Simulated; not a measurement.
Consider the following.

CdIn₂Te₄:
```xyz
7
Lattice="-3.1807 3.1807 6.2906 3.1807 -3.1807 6.2906 3.1807 3.1807 -6.2906" Properties=species:S:1:pos:R:3 pbc="T T T"
Cd     0.0000     0.0000     0.0000
In     0.0000     0.0000     6.2906
In     3.1807     0.0000     3.1453
Te     1.7039    -1.4457     8.0032
Te     1.7349     1.4768    -1.7126
Te     1.4768     4.6264     1.7126
Te     1.4457     1.7039     4.5780
```

This is the r²SCAN-relaxed structure.

Problem. All from plane-wave PAW r²SCAN, unless another level is named. Estimate the formation energy from the elements (no fitted shifts).

Solution. -0.51 eV/atom.

Problem. And the band gap?

Solution. 1.35 eV (direct).

Problem. Give the valence-band maximum.

Solution. at Γ.

Space group I-4. The first step of the workflow began from a Materials Project structure, measured or hypothetical; the Crystallography Open Database files this formula in space group No. 82, but the cells were not matched. Its standing as an ambient phase is unchecked. The r²SCAN relaxation kept the symmetry of its start; whether a distortion lowers the energy is not shown. The references are the lowest solids computed at this level, not always the standard phases. Scalar-relativistic: spin–orbit coupling is off unless named, which matters more the heavier the elements.

Potentials: the later of the program's two PAW sets.
